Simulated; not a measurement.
**Th₃Mn in the antiAuCu3 structure**

The computed numbers are results of PBEsol, scalar-relativistic (collinear spin) in a plane-wave PAW code at 420 eV, 8×8×8 k-mesh, Gaussian smearing of 0.05 eV; PAW files: the program's generated set soft_2.

```
Th Mn
1.0
     4.76446    0.00000    0.00000
     0.00000    4.76446    0.00000
     0.00000    0.00000    4.76446
Th Mn
3 1
Direct
  0.00000 0.50000 0.50000
  0.50000 0.50000 0.00000
  0.50000 0.00000 0.50000
  0.00000 0.00000 0.00000
```

The structure was built from a prototype; whether the compound forms in it isn't claimed.

Magnetic state: ferromagnetic, site spin moments Mn 3.97 μB.

Cell and atoms are those of this level's equilibrium.

Path: Γ–X–M–Γ–R–X | R–M, with Γ = (0.000, 0.000, 0.000), X = (0.000, 0.500, 0.000), M = (0.500, 0.500, 0.000), R = (0.500, 0.500, 0.500) in reciprocal vectors of the calculation's cell.

Question: Is it a metal or an insulator, and if it has a gap, where are the band edges on this path?

Answer: A metal: bands cross the Fermi level.

Levels between -4 and 3 eV from the Fermi level at the path's named points:
```tsv
point	spin	below E_F (eV)	above E_F (eV)
Γ	up	-3.44 -3.44 -3.15 -3.15 -3.15 -0.97 -0.97 -0.97 -0.33 -0.33	0.93 1.20 1.20 1.20 2.00 2.00 2.00 2.18 2.18 2.18 2.83 2.83 2.83
Γ	down	-3.98 -2.48 -2.48 -2.16 -2.16 -2.16	0.87 0.98 0.98 0.98 1.40 1.40 1.40 1.99 1.99 1.99 2.15 2.15 2.18 2.18 2.18 2.82 2.82 2.82
X	up	-3.18 -3.09 -2.86 -2.65 -2.42 -2.42 -2.24 -1.98 -1.47 -0.56 -0.56	0.54 1.03 1.04 1.15 1.15 1.35 1.41 1.53 1.53 1.84 2.35 2.35 2.60 2.60
X	down	-2.98 -2.45 -1.95 -1.50 -0.85 -0.60 -0.40 -0.40	0.23 0.33 0.33 0.57 1.34 1.39 1.51 1.51 1.58 1.58 2.12 2.15 2.39 2.39 2.58 2.58 2.61
M	up	-2.89 -2.73 -2.43 -2.43 -2.32 -2.31 -1.69 -1.30 -1.30 -0.63 -0.63 -0.21	0.81 0.81 0.82 1.23 1.48 1.52 1.72 1.76 1.76 2.48 2.48 2.54 2.88 2.95
M	down	-2.08 -1.51 -1.25 -1.25 -0.65 -0.54 -0.54	0.00 0.12 0.20 0.20 0.79 0.88 1.19 1.19 1.52 1.69 1.76 1.76 1.91 2.03 2.64 2.65 2.65 2.94
R	up	-3.24 -3.24 -3.24 -2.40 -2.40 -1.33 -1.33 -1.33	0.57 0.82 0.82 0.82 1.27 1.27 1.27 1.41 1.41 1.41 1.91 1.91 2.55 2.55 2.55
R	down	-2.48 -2.48 -2.48	0.56 0.72 0.72 0.76 0.76 0.76 0.88 0.88 0.88 1.23 1.23 1.23 1.52 1.52 1.52 1.91 1.91 2.54 2.54 2.54
```

For elements this heavy, spin–orbit coupling would shift levels and gaps; it isn't included here. The run wasn't fully tested for a lower electronic state. Site moments are of spin, integrated over atomic spheres. No antiparallel order was tried.

Cost: the run behind this (4 atoms in its input, 2 SCF iterations) needed 24 s (wall time) on 4 threads (processor not recorded). The program was a development build.
